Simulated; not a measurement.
## A decomposition energy, worked out: Na3GaC

Theory: DFT PBE, scalar-relativistic, plane waves, PAW. Settings: cutoff 420 eV, Γ-centred meshes spaced at most about 0.3 Å⁻¹, and about 0.25 Å⁻¹ or finer for metals (2π included), Gaussian smearing. No spin polarisation.

Energies over the elements count from the elements' standard structures at the same level, with no fitted energy shifts.

Temperature and zero-point effects are left out. The reference form of C is held partly by dispersion forces, which this level lacks.

A trial structure of Na3GaC (reached from: antiperovskite family, AX3 layers stacked AB; relaxed: space group P6_3/mmc (No. 194), a = 10.208 Å, c = 2.769 Å) has a formation energy of 0.436 eV/atom. It holds C–C chains (shortest 1.38 Å). At its composition the lowest mixture among the elements and 5 reference phases computed alike (known compounds that weren't computed, and may change it: Na7Ga13) consists of these:

```
         phase   source  ΔE_f (eV/atom)
    Na (solid)  element          -0.001
     C (solid)  element           0.000
NaGa4 (I4/mmm)      COD          -0.146
```

The lowest database cell of Na (-0.001) lies slightly below the reference, hence the non-zero entry.

Question: Write the balanced decomposition and find its energy per atom, per formula unit and per mole of formula units.

Answer: Balancing Na, Ga and C gives 4 Na3GaC → 11 Na + 4 C + NaGa4. The left side holds 20 atoms, and the products take 11/20 (Na), 4/20 (C) and 5/20 (NaGa4) of them. The mixture therefore lies at 11/20 × (-0.001) + 4/20 × (0.000) + 5/20 × (-0.146) = -0.037 eV/atom. The reaction energy is -0.037 − (0.436) = -0.473 eV/atom. Times 5 atoms that is -2.365 eV per Na3GaC, and times 96.485 it is -228 kJ per mole of Na3GaC. Decomposition is downhill, so the trial structure is unstable against this mixture.
